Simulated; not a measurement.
Theory: DFT PBE, scalar-relativistic, plane waves, PAW. All cells share a 420 eV cutoff and Γ-centred k meshes spaced at most about 0.3 Å⁻¹ (about 0.25 or finer for metals, 2π included). No spin polarisation.

All energies are static (0 K, no zero-point motion).

Two relaxed structures of OsW₂:

A. Space group Fd-3m (No. 227), cubic, a = 7.289 Å. Os is surrounded by 12 W at 3.02 Å and 4 Os at 3.16 Å; around W lie 6 W at 2.58 Å and 6 Os at 3.02 Å.

B. Space group P-3m1 (No. 164), trigonal, a = 2.790 Å, c = 6.971 Å. Around Os lie 6 W at 2.77 Å and 6 Os at 2.79 Å; W has 3 Os at 2.77 Å and 9 W at 2.79–2.95 Å.

Task: Which form is favoured at zero pressure, and by what margin per atom?

Result: B is lower, by 298 meV/atom. A has the cubic Laves (C15) type, space group Fd-3m (No. 227), 16.1 Å³/atom and no gap on its mesh; B has Os and W ordered on fcc sites, space group P-3m1 (No. 164), 15.7 Å³/atom and no gap. Counting all near atoms (those within 1.25 times the shortest distance at each site; a plus sign parts nearer from farther groups), A has Os 16, W 6+6 and B has Os 12, W 12. Even the lower one lies +0.22 eV/atom against the reference forms of the elements (uncorrected), so neither is stable at this level. Both come from invented guesses.

Spin–orbit coupling, which can matter for Os and W, is left out. Cells relaxed within their symmetry can be saddle points.
